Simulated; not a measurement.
According to HSE06 (plane waves, PAW), AgI in the rock salt structure (Fm-3m) relaxes to a = 6.155 Å. Ag has 6 nearest neighbours from 3.08 Å (octahedral); I has 6 nearest neighbours from 3.08 Å (octahedral).

It is gapped at this level: 1.86 eV (indirect). The valence maximum lies at L and the conduction minimum at X (3 equivalent valleys). Gap from HSE06 with spin–orbit coupling: 1.57 eV (at the special points and the edges found without it).

The bulk modulus is 34.3 GPa. Bader charges are Ag +0.42, I -0.42 e.

This is a known high-pressure phase of the composition, computed here at zero pressure and temperature. The HSE06 relaxation kept the symmetry of its start; whether a distortion lowers the energy is not shown. No spin polarisation was allowed. The hybrid was solved on a coarse mesh, the path and, where they were found, the r²SCAN edge points; its band edges are the extreme levels among these. Spin–orbit coupling is left out wherever it is not named.

Potentials: the earlier of the program's two PAW sets. The files were generated under PBE; for other functionals the program regenerates the frozen cores, and for LDA and PBEsol the local potential too.
